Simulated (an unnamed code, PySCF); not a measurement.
Question: Name substances whose values fall in all of these windows: orbital gap 9.9 to 14 eV (CAM-B3LYP/def2-TZVPD, PySCF); atomisation energy 520 to 690 kcal/mol (CCSD(T)/CBS(cc-pVQZ,cc-pV5Z) + [CCSDT(Q) - CCSD(T)]/cc-pVDZ + core + X2C, the unnamed code); highest occupied level -13 to -9.5 eV (CAM-B3LYP/def2-TZVPD, PySCF).

Answer: One answer among several that fit: 

```tsv
substance	orbital gap	atomisation energy	highest occupied level	conditions
C2H3N (SMILES CC#N)	11.46 eV	616.6 kcal/mol	-10.94 eV	gas phase, geometry B3LYP-D3(BJ)/def2-TZVP; electronic, to ground-state atoms. No spin-orbit coupling
```

Stability and synthesis are not judged here.
